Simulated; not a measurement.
Ni, first-principles data

Ni:
```xyz
2
Lattice="0.0000 2.5032 2.5032 2.5032 0.0000 2.5032 2.5032 2.5032 0.0000" Properties=species:S:1:pos:R:3 pbc="T T T"
Ni     0.0000     0.0000     0.0000
Ni     1.2516     1.2516     1.2516
```
Starting moments (μB, in the order of the atoms Ni Ni): 0.8 0.8.

Space group Fd-3m (No. 227), diamond; conventional cell a = 5.0065 Å, b = 5.0065 Å, c = 5.0065 Å, α = 90.00°, β = 90.00°, γ = 90.00°.

Method: the unnamed program at the PBEsol level (PAW). Geometry: relaxed at this level of theory. Other levels are named where they apply.

**Cell and energy**

```json
{
  "volume_per_atom": "15.69 Å³",
  "density": "6.21 g/cm³"
}
```

**Electronic structure**

```json
{
  "electronic_character": "metallic (no gap)",
  "Density of states at the Fermi level": "1.7 states/eV per atom (mean over ±0.08 eV)"
}
```

**Magnetism**

```json
{
 "magnetic_order": "ferromagnetic",
 "net_moment": "0.80 μB per atom"
}
```

**Mechanics**

```json
{
 "Bulk modulus (Birch–Murnaghan fit)": "108 GPa",
 "Pressure derivative B′": "4.8",
 "Elastic constants (relaxed ions, GPa)": "C11 = 83.1, C12 = 120, C44 = -36.4",
 "mechanical_stability": "unstable (C has a negative eigenvalue)"
}
```

The start of the workflow was typed in or built on a structure type; neither database checked (COD, Materials Project) lists it. It is not the phase usual at ambient conditions (space group No. 225). The cell was relaxed with PBEsol under the symmetry of its start. Magnetic state: ferromagnetic, chosen from 4 collinear starts compared on coarse meshes (ties went to the first, and starts can fall back to one state), not a proven ground state. As this level gives no gap, shear constants depend on the k-mesh and smearing (Fermi–Dirac, 0.1 eV here). On the denser mesh and wider smearing of the elastic run this cell carries a stress of 0.3 GPa.

Potentials: the later of the program's two PAW sets.
